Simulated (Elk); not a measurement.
**FeCu: near-edge spectrum at the Cu L3 edge**

```
Fe Cu
1.0
     1.43827   -1.98793    0.00000
     1.43827    1.98793    0.00000
     0.00000    0.00000    4.13814
Fe Cu
1 1
Cartesian
  0.0000 0.0000 0.0000
  1.4383 0.0000 2.0691
```

Atoms are numbered in the order listed.

Structure from Materials Project entry mp-1224945 (possibly hypothetical), not relaxed further.

Runs of this kind can end on a higher state of the open shell or of the magnetic order, so this needn't be the ground state of the method.

Method: DFT, PBE, all-electron APW+lo, Dirac cores, scalar-relativistic bands with second-variational spin-orbit coupling (Elk 11.2.3 with local patches).

Numerical set-up: a Γ-centred 12×12×7 k mesh, Fermi–Dirac smearing of 0.272 eV, R·Kmax = 8 on the mean sphere radius, lmax = 10, spin-polarised from start moments Fe1 up, magnetisation along z, ending with a spin moment of 2.45 μB in the cell; no run of a second program bears this one out, and levels, gaps and moments can depend on Elk's basis and start; second-variational spin–orbit splittings of p shells run somewhat low.

The Cu 2p shell is put among the bands by a local orbital, and Im ε is summed over dipole transitions between independent particles: no core hole and no many-body shifts, Lorentzian width 0.27 eV, then smoothed by a Gaussian of σ = 0.45 eV. The mean is that of the xx, yy and zz components. Energies count from the threshold (the core level to the lowest empty state), 908 eV on the Kohn–Sham scale; measured edges lie higher. Transitions from the deeper spin–orbit partner start 20.2 eV higher and lie outside the range shown. Heights depend on the basis, and the smearing of the occupations adds weight just under the threshold. Peak positions grow less certain, by 1 to 2 eV, past some 12 eV over an onset, and fine ripples come from the finite k mesh.

Intensity scaled to 100 at the maximum of the mean:

```csv
E − threshold (eV),mean,E ∥ x,E ∥ y,E ∥ z
-1.3,16,15,15,18
-0.1,71,68,64,82
1.1,94,88,85,108
2.3,57,58,54,60
3.4,43,44,42,42
4.6,35,35,36,33
5.8,50,51,56,44
7.0,64,64,67,61
8.2,59,58,61,58
9.4,59,58,59,59
10.6,47,47,46,47
11.8,46,46,45,47
13.0,43,43,40,45
14.2,42,43,41,43
15.4,54,55,51,54
16.6,55,55,54,57
17.8,48,46,48,49
```

Problem. List the distinct peaks of the mean spectrum (prominence of 5 units or more within this range), on the full energy grid.

Solution. 0.7 eV (100), 7.0 eV (64), 16.2 eV (56).

Time and hardware: the Elk run behind this (2 atoms in its input) took 35 min of wall time on one thread (processor not recorded).
